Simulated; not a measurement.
# Computed properties of BaO$_{2}$

BaO$_{2}$:
```
CELL_PARAMETERS angstrom
     -1.90184     1.90184     3.43065
      1.90184    -1.90184     3.43065
      1.90184     1.90184    -3.43065
ATOMIC_POSITIONS crystal
  Ba 0.00000 0.00000 0.00000
  O  0.39369 0.39369 0.00000
  O  0.60631 0.60631 0.00000
```

Space group I4/mmm (No. 139), MoSi2 or CaC2 type; conventional cell a = b = 3.8037 Å, c = 6.8613 Å, α = β = γ = 90.00°.

Method: HSE06 (plane waves, PAW). The cell and atoms are relaxed at this level. Other levels are named where they apply.

**Cell and energy**

Volume per atom: 16.54 Å³
Density: 5.66 g/cm³

**Electronic structure**

* **Band gap**: 3.72 eV (direct)
* **Valence-band maximum**: at M
* **Conduction-band minimum**: at M
* **Gap with spin–orbit coupling**: 3.71 eV (at the special points and the edges found without it)

**Mechanics**

- Bulk modulus (Birch–Murnaghan fit) = 71.7 GPa
- Pressure derivative B′ = 5.5

**Charges**

- Bader charges: Ba +1.63, O -0.81 e

The workflow started from a Materials Project entry (that database holds measured and hypothetical structures alike); the Crystallography Open Database files this formula in space group No. 139, but the cells were not matched. Its standing as an ambient phase is unchecked. Symmetry was held in the HSE06 relaxation; whether a distortion lowers the energy is not shown. The hybrid was solved on a coarse mesh, the path and, where they were found, the r²SCAN edge points; its band edges are the extreme levels among these. Spin–orbit coupling is left out wherever it is not named.

Potentials: the later of the program's two PAW sets.
